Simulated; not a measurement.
GaS:
```
CELL_PARAMETERS angstrom
      3.57998     0.00000     0.00000
     -1.78999     3.10035     0.00000
      0.00000     0.00000    15.59083
ATOMIC_POSITIONS crystal
  Ga 0.33333 0.66667 0.17187
  Ga 0.66667 0.33333 0.67187
  Ga 0.33333 0.66667 0.32813
  Ga 0.66667 0.33333 0.82813
  S  0.33333 0.66667 0.60340
  S  0.66667 0.33333 0.10340
  S  0.33333 0.66667 0.89660
  S  0.66667 0.33333 0.39660
```

Relaxed with r²SCAN+D4.

Q: Decompose the optical modes at the zone centre into irreducible representations, and say which are infrared and Raman allowed.

A: Point group 6/mmm: Γ_opt = 2A1g + A2u + 2B1g + 2B2u + 2E1g + E1u + 2E2g + 2E2u. Infrared: A2u, E1u. Raman: A1g, E1g, E2g.

Q: Assign frequencies (DFPT, plane-wave PAW r²SCAN+D4; without the LO–TO term).

A: E2g 22, B1g 42, E2u 73, E1g 75, B2u 183, A1g 190, E2u 292, E1g 293, E1u 296, E2g 297, A2u 323, B1g 342, B2u 365, A1g 366 cm⁻¹.

Subscripts of B labels follow the axes of the standard setting.

Space group P6_3/mmc. The cell was relaxed with r²SCAN+D4 under the symmetry of its start; phonons on a q-mesh show no instability.

Potentials: the later of the program's two PAW sets.
